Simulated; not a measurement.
**Computed scan of one atom of the cell: VO2 (rutile)**

Starting cell, VO₂ (rutile):

```xyz
6
Lattice="4.5403 0.0000 0.0000 0.0000 4.5403 0.0000 0.0000 0.0000 2.8303" Properties=species:S:1:pos:R:3 pbc="T T T"
V      0.0000     0.0000     0.0000
V      2.2701     2.2701     1.4151
O      1.3635     1.3635     0.0000
O      3.6336     0.9067     1.4151
O      0.9067     3.6336     1.4151
O      3.1768     3.1768     0.0000
```

Scan: atom 2 (V, nearest neighbour O at 1.910 Å; its periodic images, 2.8 Å or more away, move with it) is displaced along Cartesian [110], direction (0.707, 0.707, 0.000) in Cartesian axes, by s. The other atoms stay.

Computed with r2SCAN (plane waves to 500 eV, PAW, scalar-relativistic). k mesh 8×8×13 (Γ-centred), Fermi-Dirac smearing 0.05 eV. The energy includes the smearing's −TS. Compression counts positive. Left out: 4 of 11 points, with atoms too close for the PAW data. With partly filled bands, energies and forces of such displacements shift with the k mesh and the smearing. F∥ is the force on the atom along that direction. Relaxed VO2 ends ferromagnetic. This is a high-temperature form of VO2. VO2 is run spin-polarised and with no Hubbard U. VO2 was relaxed with its symmetry unable to fall. Other magnetic orders were not checked, so this need not be the ground state. ΔE is measured from the undisplaced structure.

```tsv
s (Å)	ΔE (meV/cell)	F∥ (eV/Å)	P (GPa)	moment (μB/cell)
-0.342	1427	8.243	8.4	2.00
-0.228	650	5.435	3.9	2.00
-0.114	169	2.924	1.0	2.00
0.000	0	0.000	0.0	2.00
0.114	169	-2.924	1.0	2.00
0.228	650	-5.435	3.9	2.00
0.342	1427	-8.243	8.4	2.00
```

Summary:

- Energy at s = 0.342 Å = 1427 meV/cell
- Force along the line at s = -0.342 Å = 8.24 eV/Å
- Symmetry of the curve = even: the same for both signs
- Shape of the curve = a single well with its minimum at or next to zero displacement
- Force constant k = d²E/ds² at s = 0 (finite differences) = 26.3 eV/Å²
- Harmonic estimate at the end of the scan = ½ks² = 1536 meV/cell against the computed 1427 meV/cell, so the well is softer than harmonic there

The 11 points together took around 80 core-minutes (rough).

(For displaced atoms, the force is minus the slope of the energy, and its curvature is a force constant, which sets phonon frequencies.)
